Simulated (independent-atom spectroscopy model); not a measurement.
X-ray reflectivity of InSb / Si

Simulated: specular X-ray reflectivity by Parratt recursion with Névot-Croce roughness and Henke factors; no beam divergence or background; θ is the grazing angle of incidence, not 2θ. Photon energy 8047.8 eV; layers from the top.

| layer | density (g/cm³) | thickness (nm) | roughness of its top (nm) |
| --- | --- | --- | --- |
| InSb | 5.2 | 14.2 | 0.52 |
| Si | 2.33 | substrate | 0.67 |

(θ (°), log₁₀ R): (0.100, -0.03), (0.150, -0.05), (0.200, -0.08), (0.250, -0.17), (0.300, -0.35), (0.350, -0.73), (0.400, -1.45), (0.450, -2.06), (0.500, -1.83), (0.550, -1.85), (0.600, -2.12), (0.650, -2.62), (0.700, -3.10), (0.750, -2.87), (0.800, -2.73), (0.850, -2.81), (0.900, -3.09), (0.950, -3.56), (1.000, -3.81), (1.050, -3.57), (1.100, -3.45), (1.150, -3.53), (1.200, -3.79), (1.250, -4.20), (1.300, -4.41), (1.350, -4.20), (1.400, -4.09), (1.450, -4.15), (1.500, -4.38), (1.550, -4.74), (1.600, -4.94), (1.650, -4.80), (1.700, -4.69), (1.750, -4.74), (1.800, -4.94), (1.850, -5.25), (1.900, -5.45), (1.950, -5.37), (2.000, -5.29), (2.050, -5.32), (2.100, -5.49), (2.150, -5.75), (2.200, -5.95), (2.250, -5.94), (2.300, -5.88), (2.350, -5.91), (2.400, -6.05), (2.450, -6.27), (2.500, -6.46), (2.550, -6.51), (2.600, -6.48), (2.650, -6.51), (2.700, -6.63), (2.750, -6.81), (2.800, -7.00), (2.850, -7.08), (2.900, -7.09), (2.950, -7.13), (3.000, -7.23), (3.050, -7.39)

The reflectivity stays below one half from 0.3° on. Away from its ends the grid shows 8 minima deeper than 0.02 in log₁₀ R, and log₁₀ R is -7.4 at 3.05°.
